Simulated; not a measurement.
ScOF in space group P2_1/c (No. 14; Sc on 4e, O on 4e, F on 4e) under volume change, plane-wave PAW LDA, shape and atoms relaxed at each volume.

```
V (Å³/atom)  E − E(relaxed) (meV/atom)  P (GPa)  gap on the k-mesh (eV)
-----------  -------------------------  -------  ----------------------
9.931                             49.6    16.41                    4.59
10.259                            21.9    10.86                    4.57
10.586                             5.3     5.33                    4.57
10.914                             0.0    -0.01                    4.55
11.241                             4.9    -4.66                    4.51
11.569                            18.5    -8.53                    4.47
11.896                            39.2   -11.61                    4.41
```

Task: What does a third-order Birch–Murnaghan fit to the pressures P(V) give for V₀, B₀ and B′?

Result: V₀ = 10.92 Å³/atom, B₀ = 156 GPa, B′ = 2.5. These hold for a fit to all seven volumes. The slope of P(V) hardly changes on compression but flattens quickly on expansion, which this form follows only roughly, so B₀ and above all B′ depend on the volume range fitted.

The workflow started from a Materials Project entry (that database holds measured and hypothetical structures alike); the Crystallography Open Database copy checked does not list it. Its standing as an ambient phase is unchecked. Symmetry was held in the LDA relaxation; of distortions, only those at the zone centre were tested. The run is not spin-polarised.

Potentials: the later of the program's two PAW sets.
